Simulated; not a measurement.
**Question.** Monolayer Y$_{2}$NO$_{2}$ (M2XT2 MXene (mixed sites)-type, P3m1 in the vacuum cell, 5 atoms) is relaxed with r²SCAN+D4 in a plane-wave PAW code. What in-plane lattice and thickness result?

**Answer.** a = 3.525 Å; 4.61 Å between the outermost nuclei.

Band gap: 1.45 eV (indirect). Valence-band maximum: at Γ. Conduction-band minimum: at K. Ionisation potential (Kohn–Sham): 6.27 from the upper, 6.44 eV from the lower vacuum level. Electron effective mass, in the valley at K: 1.8 mₑ. Hole effective mass, in the valley at Γ: band 1: 1.5 mₑ; band 2: 0.58 mₑ. Magnetic order: ferromagnetic. Net moment: 0.20 μB per atom. Bader charges: O -1.40 to -1.27, Y +2.10 to +2.13, N -1.56 e.

The layer was typed in or built on a layer type; whether it exists free-standing was not checked. The cell was relaxed with r²SCAN+D4 under the symmetry of its start; its stability against distortions is not shown here. Magnetic state: ferromagnetic, chosen from 2 collinear starts compared on coarse meshes (ties went to the first, and starts can fall back to one state), not a proven ground state. Other orbital occupations within this spin state were not tried. No Hubbard U is applied. Spin–orbit coupling is left out wherever it is not named.

Potentials: the later of the program's two PAW sets.
